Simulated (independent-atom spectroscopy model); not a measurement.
Calculated for a thin film: kinematic factor at the mean atomic weight, Rutherford cross section in the laboratory frame with L'Ecuyer screening, area = atoms × cross section. Energy loss, isotope splitting and nuclear resonances are left out, resolution is ideal, and atoms about as light as the ion give no peak. Conditions: 1.5 MeV ⁴He ions, scattering angle 170°.

**Question.** Which composition gives this spectrum?

| energy (keV) | relative intensity |
| --- | --- |
| 642 | 7.3 |
| 1245 | 26.6 |
| 1372 | 100.0 |

In this model the signal per atom, relative to the largest, is 0.0146 for the peak at 642, 0.266 for the peak at 1245, 1.00 for the peak at 1372.

A. Rb₂Hf₂F₅
B. RbHfF₅
C. Rb₂HfF₆
D. Rb₂HfF₃

**Answer.** B. Assignments: 642 F, 1245 Rb, 1372 Hf. Intensity over signal per atom gives F 7.3/0.0146 ≈ 500, Rb 26.6/0.266 ≈ 100, Hf 100.0/1.00 ≈ 100, in the ratio 5 : 1 : 1.
